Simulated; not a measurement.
For a tunnel junction or a leaky gate film, the slowest evanescent state at the electrodes' Fermi level sets the resistance.

sapphire serves as the reference. The Fermi level is put at mid-gap. Of the planes computed for each crystal, the one with the slowest decay is listed. Wanted: the thickness for 4 decades of attenuation, and how many decades a 2.0 nm film gains over the reference.

Levels of theory (unnamed code with an older set of its potentials): plane, in the cell as filed, gap, decay constant k, slowest state: r²SCAN, complex band structure, on cells taken as filed or relaxed beforehand.

Cells under pressure at the level used (negative: too large): sapphire −7 GPa. Spin–orbit coupling is left out unless named; no shift is given for GeO2, LiTaO3, BaSnO3.

Definitions used: decades per nm = 2k × 10 Å/ln 10 = 8.686 k; thickness = 4/(decades per nm); extra decades of a 2.0 nm film = 2.0 × (row − reference).

```
crystal                        plane, in the cell as filed  gap on the mesh (eV)  k at mid-gap (1/Å)  planes computed  slowest state  decades per nm  thickness (nm)  decades beyond the reference
-----------------------------  ---------------------------  --------------------  ------------------  ---------------  -------------  --------------  --------------  ----------------------------
sapphire (α-Al2O3), reference                        (100)                  6.76               0.394                1           at Γ           3.422            1.17                           0.0
GeO2 (rutile)                                        (111)                  2.44               0.229                2           at Γ           1.989            2.01                          −2.9
BeO (wurtzite)                                       (100)                  8.51               0.497                1           at Γ               …               …                             …
LiTaO3 (R3c)                                         (001)                  4.36               0.415                2          off Γ               …               …                             …
BaSnO3 (cubic perovskite)                            (001)                  1.47               0.159                1           at Γ               …               …                             …
```

Problem. Fill in the missing entries.

Solution. 
- BaSnO3: decades per nm: 8.686 × 0.159 = 1.381; thickness: 4/1.381 = 2.90 nm; decades beyond the reference: 2.0 × (1.381 − 3.422) = −4.1.
- LiTaO3: decades per nm: 8.686 × 0.415 = 3.605; thickness: 4/3.605 = 1.11 nm; decades beyond the reference: 2.0 × (3.605 − 3.422) = 0.4.
- BeO: decades per nm: 8.686 × 0.497 = 4.317; thickness: 4/4.317 = 0.93 nm; decades beyond the reference: 2.0 × (4.317 − 3.422) = 1.8.

Ranking by decades per nm, highest first: BeO (4.317 ± 0.26), LiTaO3 (3.605 ± 0.22) ≈ sapphire (3.422 ± 0.21), GeO2 (1.989 ± 0.12), BaSnO3 (1.381 ± 0.083). The ± follows from allowances picked for this note (decay constant k 6 %), carried to first order and added in quadrature; ≈ joins neighbours closer than their two ± added in quadrature. 1 of the 4 others clearly beat the reference on this figure.

The gaps are the functional's own, as a rule smaller than measured ones, and k shrinks with them; planes not computed could decay more slowly; interface matching and symmetry filtering by the electrodes are not included. Where several phases of a formula are at hand, those over 0.1 eV/atom above the lowest were not drawn (by r²SCAN where it compared them, else by the largest value; a layered or molecular lowest phase counts only with a dispersion term); other phases could lie lower still. Crystals of Pb, Bi, Tl or Hg, those whose gap spin–orbit coupling moves by over 0.3 eV, and those of Te, I or Sb with no such test at hand were not drawn. The rows are a sample and no shortlist: familiar crystals first, some related and some not, whatever their agreement with measurement; tables with many equal figures were not kept. Limits of the draw: gap over 1 eV, no layered crystals, primitive or conventional cells alone; no unfamiliar magnets, and cubic perovskites only if shown or known to be stable. As a rule kept out of such tables: 4f compounds, open-shell compounds run without a Hubbard term, cells found unstable in the tests at hand, cells close to a higher symmetry, and runs set to a pressure or over 12 % in volume from the crystal's fullest run.
